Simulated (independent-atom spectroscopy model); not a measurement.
## Angle-resolved photoemission from 3.5 nm MgO on Si

Simulated: angle-resolved photoelectron peak ratio of a uniform film on a substrate, with effective attenuation lengths from TPP-2M inelastic mean free paths (nominal band gaps) corrected for elastic scattering by the single-scattering albedo, Dirac-Hartree-Slater cross sections, magic-angle geometry in the dipole approximation. Angles are from the surface normal. Film MgO (3.35 g/cm³) on Si (2.33 g/cm³), photon energy 1486.7 eV, peaks Mg 1s (film) and Si 2s (substrate).

Attenuation lengths: 0.560 nm for the film peak in the film, 2.78 nm for the substrate peak in the film and 2.75 nm in the substrate.

The ratio is R = R∞·[1 − exp(−d/(L_f cos θ))]/exp(−d/(L_s cos θ)), with L_f and L_s the first two lengths and R∞ = 2.445 the ratio of the bulk signals, which holds the third.

```
emission angle (°)  film/substrate ratio
                 0                  8.60
                10                  8.77
                20                  9.33
                30                  10.5
                40                  12.6
                45                  14.5
                50                  17.3
                55                  22.0
```
